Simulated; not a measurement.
LaZrNO₂ in space group I2_12_12_1 (No. 24; Pearson symbol oI20) under volume change, plane-wave PAW PBE, shape and atoms relaxed at each volume.

```tsv
V (Å³/atom)	E − E(relaxed) (meV/atom)	P (GPa)	gap on the k-mesh (eV)
13.058	69.0	18.59	2.40
13.488	[?]	[?]	[?]
13.919	6.9	5.24	2.31
14.349	0.0	0.00	2.26
14.780	6.2	-4.46	2.22
15.210	[?]	[?]	[?]
```

Q: Fill in the missing entries.

A: 
- 13.488, E − E(relaxed) (meV/atom): 29.0
- 13.488, P (GPa): 11.39
- 13.488, gap on the k-mesh (eV): 2.35
- 15.210, E − E(relaxed) (meV/atom): 23.4
- 15.210, P (GPa): -8.24
- 15.210, gap on the k-mesh (eV): 2.19

Q: What does a third-order Birch–Murnaghan fit give for V₀, B₀ and B′?

A: V₀ = 14.35 Å³/atom, B₀ = 161 GPa, B′ = 4.3.

Q: How does the gap respond to pressure near equilibrium?

A: dE_g/d ln V ≈ -1.3 eV, so dE_g/dP = −(dE_g/d ln V)/B₀ ≈ 8.4 meV/GPa (for the gap sampled on this mesh).

The start of the workflow was typed in or built on a structure type; neither database checked (COD, Materials Project) lists it. Its standing as an ambient phase is unchecked. Symmetry was held in the PBE relaxation; its stability against distortions is not shown here. No spin polarisation was allowed. Spin–orbit coupling is left out wherever it is not named.

Potentials: the earlier of the program's two PAW sets.
